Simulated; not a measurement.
# Trial inputs on FeB2

The reference input for the program (plane-wave DFT with PAW):

```yaml
crystal:
  lattice:
    - [3.0450011455, 0.0, 0.0]
    - [-1.5225005728, 2.6370483466, 0.0]
    - [0.0, 0.0, 3.035]
  atoms:
    - { symbol: Fe, position: [0.0, 0.0, 0.0], spin: 4.0 }
    - { symbol: B, position: [0.3333333333, 0.6666666667, 0.5] }
    - { symbol: B, position: [0.6666666667, 0.3333333333, 0.5] }
basis:
  ecutwfc: 420
kpoints:
  mp_grid: { grid: [6, 6, 6] }
hamiltonian:
  xc: pbe
scf:
  occupations: { method: gaussian, width: 0.1 }
  lower_state_search: "off"
output:
  forces: true
  stress: true
  eigenvalues: true
  populations: true
magnetization:
  spin_polarized: true
```

Command:

```bash
dft run input.yaml --threads 1 --pin off --max-ram 1331MiB --backend cpu --events-out ev --progress --plain --runs-dir out
```

The run converges in 13 SCF iterations on 28 irreducible k-points: pressure -11.37 GPa, no gap, cell moment 2.39 μB.

The inputs are trials, many of them unsound on purpose. Their numbers show the effect of the settings and aren't properties of the material. Each trial's input is given as a difference from the reference's; energies are extrapolated to zero smearing where there is one, and pressure is positive in compression. Charged cells sit in a uniform background, and their pressures hang on that convention.

Trial 1:

```diff
 crystal:
   atoms:
-    - { symbol: Fe, position: [0.0, 0.0, 0.0], spin: 4.0 }
+    - { symbol: Fe, position: [0.0, 0.0, 0.0], spin: 2.4 }
+total_charge: -0.1
 kpoints:
-  mp_grid: { grid: [6, 6, 6] }
+  mp_grid: { grid: [7, 2, 1] }
 hamiltonian:
+  hubbard: { sites: [{ species: Xx, l: d, u_eff: 4.0 }] }
 scf:
-  occupations: { method: gaussian, width: 0.1 }
+  occupations: { method: gaussian, width: 0.005 }
+  max_iter: 61
 output:
+  efg: {}
```

The program refuses the input:

```text
Error: YAML parse error: error: line 17 column 12: hamiltonian.hubbard: `Xx` is not an element symbol (H … Og, case-exact)
```

Next try, with these keys changed back:

```diff
 hamiltonian:
-  hubbard: { sites: [{ species: Xx, l: d, u_eff: 4.0 }] }
```

The run converges in 20 SCF iterations on 8 irreducible k-points: pressure -17.19 GPa (with the neutralising background of the charged cell), largest force 0.426 eV/Å, no gap, cell moment 2.04 μB. It warns that the mesh lowers the symmetry.

Trial 2:

```diff
 crystal:
   atoms:
-    - { symbol: Fe, position: [0.0, 0.0, 0.0], spin: 4.0 }
+    - { symbol: Fe, position: [0.0, 0.0, 0.0], spin: 2.4 }
-basis:
-  ecutwfc: 420
+basis: {}
 hamiltonian:
+  dispersion: d3bj
 scf:
+  mixing: { ndim: 6, preconditioner: kerker_dos }
+  max_iter: 92
```

The run converges in 18 SCF iterations on 28 irreducible k-points: pressure -16.90 GPa, no gap, cell moment 2.39 μB.

Trial 3:

```diff
 crystal:
   atoms:
-    - { symbol: Fe, position: [0.0, 0.0, 0.0], spin: 4.0 }
+    - { symbol: Fe, position: [0.0, 0.0, 0.0], spin: 2.4 }
-basis:
-  ecutwfc: 420
+basis: {}
```

The run converges in 18 SCF iterations on 28 irreducible k-points: the reference's energy to 0.01 meV per atom, pressure -11.37 GPa, no gap, cell moment 2.39 μB.

Trial 4 (volume scaled):

```diff
 crystal:
   lattice:
-    - [3.0450011455, 0.0, 0.0]
-    - [-1.5225005728, 2.6370483466, 0.0]
-    - [0.0, 0.0, 3.035]
+    - [3.0225053525, 0.0, 0.0]
+    - [-1.5112526763, 2.6175664183, 0.0]
+    - [0.0, 0.0, 3.0125780932]
   atoms:
-    - { symbol: Fe, position: [0.0, 0.0, 0.0], spin: 4.0 }
+    - { symbol: Fe, position: [0.0, 0.0, 0.0], spin: 2.4 }
 basis:
+  ecutrho_ratio: 4
 kpoints:
-  mp_grid: { grid: [6, 6, 6] }
+  mp_grid: { grid: [3, 3, 1] }
 output:
+  optics: { e_range: [0, 10], sigma: 0.2 }
```

The run converges in 18 SCF iterations on 3 irreducible k-points: energy 206 meV per atom above the reference, pressure -9.26 GPa, no gap, cell moment 1.78 μB. It warns that optics were asked on partly filled bands.

Trial 5:

```diff
 crystal:
   atoms:
-    - { symbol: Fe, position: [0.0, 0.0, 0.0], spin: 4.0 }
+    - { symbol: Fe, position: [0.0, 0.0, 0.0], spin: 2.4 }
 basis:
+  ecutrho_ratio: 12
 kpoints:
-  mp_grid: { grid: [6, 6, 6] }
+  mp_grid: { grid: [3, 3, 2] }
```

The run converges in 27 SCF iterations on 6 irreducible k-points: energy 28.6 meV per atom below the reference, pressure -23.55 GPa, no gap, cell moment 0.89 μB.

Trial 6:

```diff
 crystal:
   atoms:
-    - { symbol: Fe, position: [0.0, 0.0, 0.0], spin: 4.0 }
+    - { symbol: Fe, position: [0.0, 0.0, 0.0], spin: 2.4 }
 hamiltonian:
-  xc: pbe
+  xc: rpbe
+accuracy: low
```

The run converges in 16 SCF iterations on 28 irreducible k-points: pressure -5.79 GPa, no gap, cell moment 2.48 μB.

Trial 7:

```diff
 crystal:
   atoms:
-    - { symbol: Fe, position: [0.0, 0.0, 0.0], spin: 4.0 }
+    - { symbol: Fe, position: [0.0, 0.0, 0.0], spin: 2.4 }
 kpoints:
-  mp_grid: { grid: [6, 6, 6] }
+  mp_grid: { grid: [3, 3, 2] }
 hamiltonian:
+  hubbard: { sites: [{ species: Fe, l: d, u_eff: 1.2 }] }
 scf:
-  lower_state_search: "off"
+  self_checks: high
```

The run converges in 29 SCF iterations on 8 irreducible k-points: pressure -6.52 GPa, no gap, cell moment 2.44 μB. It warns that the count of filled bands differs between k-points. Under a U the state reached may not be the lowest.

Trial 8:

```diff
 crystal:
   atoms:
-    - { symbol: Fe, position: [0.0, 0.0, 0.0], spin: 4.0 }
+    - { symbol: Fe, position: [0.0, 0.0, 0.0], spin: 2.4 }
 hamiltonian:
+  hubbard: { sites: [{ species: Fe, l: d, u_eff: 4.1 }], projectors: atomic }
```

The run converges in 22 SCF iterations on 28 irreducible k-points: pressure 1.61 GPa, no gap, cell moment 3.17 μB. It warns that the count of filled bands differs between k-points.

Wall times with 3 atoms in the input, where recorded: PBE+D3(BJ) single point, 6.7 s; RPBE single point, 6.9 s; PBE single point (5 runs), 5 to 29 s each; PBE+U single point (2 runs), 8.8 to 17 s each. They ran on one thread (processor not recorded). Each time covers all that its run computed. The program was a development build.
